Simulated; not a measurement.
# SiW₂ and its competing phases

The calculation used an electronic-structure code, DFT PBE, scalar-relativistic, plane waves, PAW. Settings: cutoff 420 eV, Γ-centred meshes spaced at most about 0.3 Å⁻¹, and about 0.25 Å⁻¹ or finer for metals (2π included), Gaussian smearing. No spin polarisation.

Energies over the elements count from the elements' standard structures at the same level, with no fitted energy shifts.

Temperature and zero-point effects are left out. Spin–orbit coupling, which can matter for W, is left out.

The competitors are the elements and 4 reference phases of this chemical system (from databases or known types: Si2W, Si2W3, Si3W5, SiW), relaxed at the same level; other known phases may be missing.

The candidate was reached from: GdSe2 type (P4/nmm).

```
Si W
1.0
     3.69142    0.00000    0.00000
     0.00000    3.69142    0.00000
     0.00000    0.00000    6.76054
Si W
2 4
Direct
  0.00000 0.50000 0.71421
  0.50000 0.00000 0.28579
  0.00000 0.00000 0.00000
  0.50000 0.50000 0.00000
  0.00000 0.50000 0.34123
  0.50000 0.00000 0.65877
```

Q: Is it stable, and against what?

A: Not stable. Its formation energy is 0.102 eV/atom. The lowest competing mixture at this composition is this:

```json
{"phase": "W", "space group": "-", "source": "element", "share of atoms": "0.5000", "ΔE_f (eV/atom)": "0.000"}
{"phase": "Si2W", "space group": "I4/mmm (No. 139)", "source": "Materials Project", "share of atoms": "0.5000", "ΔE_f (eV/atom)": "-0.339"}
```

The mixture lies at -0.170 eV/atom, and the candidate lies 0.27 eV/atom above it. The candidate matches no cell in the subsets of the Crystallography Open Database and the Materials Project at hand. A phase this far over the hull is unlikely to be made. Shaken at random and relaxed again it fell by 139 meV/atom, so it probably isn't a firm minimum. It has the Cu2Sb type.
